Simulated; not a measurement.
According to DFT-PBEsol with PAW potentials, CeTaN$_{3}$ in the cubic perovskite structure (Pm-3m) relaxes to a = 4.016 Å. Ce has 12 nearest neighbours from 2.84 Å (cuboctahedral); Ta has 6 nearest neighbours from 2.01 Å (octahedral). Against the elements it lies at -110 kJ/mol of atoms, with no fitted shifts.

Electronic character: metallic (no gap). Gap from PBEsol with spin–orbit coupling: none (metallic). The magnetic state found is non-magnetic (starting moments vanished).

An equation-of-state fit gives a bulk modulus of 230 GPa. The relaxed-ion elastic constants in GPa are C11 = 479, C12 = 105, C44 = 80.9. The elastic constants imply a Debye temperature near 495 K. The highest mode at Γ lies at 727 cm^-1.

The start of the workflow was typed in or built on a structure type; neither database checked (COD, Materials Project) lists it. Whether it is the stable phase at ambient conditions was not checked. The cell was relaxed with PBEsol under the symmetry of its start. At this level the phase is dynamically unstable (imaginary phonons). The workflow began spin-polarised and lost its moments. The 4f shell is in the valence. No Hubbard U is applied. As this level gives no gap, shear constants depend on the k-mesh and smearing (Fermi–Dirac, 0.1 eV here). As this level gives no gap, phonon frequencies hold no LO–TO term and depend on the k-mesh and smearing (Fermi–Dirac, 0.1 eV here). On the denser mesh and wider smearing of the elastic run this cell carries a stress of 0.3 GPa. The references are the lowest solids computed at this level, not always the standard phases (solids in place of the gases). Scalar-relativistic: spin–orbit coupling is off unless named, which matters more the heavier the elements.

Potentials: the later of the program's two PAW sets.
